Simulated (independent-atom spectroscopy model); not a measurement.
# Zn₃Cu₂As₄O₁₆: ion backscattering

Material: Zn₃Cu₂As₄O₁₆, density 4.45 g/cm³ (from a DFT-relaxed cell). Simulated ion backscattering from a thin film (Rutherford cross sections with L'Ecuyer screening, mean atomic weights, no energy loss or resonances); ideal resolution, and atoms about as light as the ion give no peak.

Conditions: 2.3 MeV ⁴He ions, scattering angle 165°.

```csv
energy (keV),assignment,relative intensity,kinematic factor,cross section (b/sr)
842,O,20.9,0.3659,0.0572
1795,Cu,38.6,0.7804,0.843
1807,Zn,61.9,0.7858,0.902
1864,As,100.0,0.8104,1.09
```

**Question.** How do the shares of the listed intensity compare with the atomic fractions?

**Answer.** As: 45.2 % of the intensity, 16.0 % of the atoms; Zn: 28.0 % of the intensity, 12.0 % of the atoms; Cu: 17.4 % of the intensity, 8.0 % of the atoms; O: 9.5 % of the intensity, 64.0 % of the atoms. The Rutherford cross section grows roughly as Z².
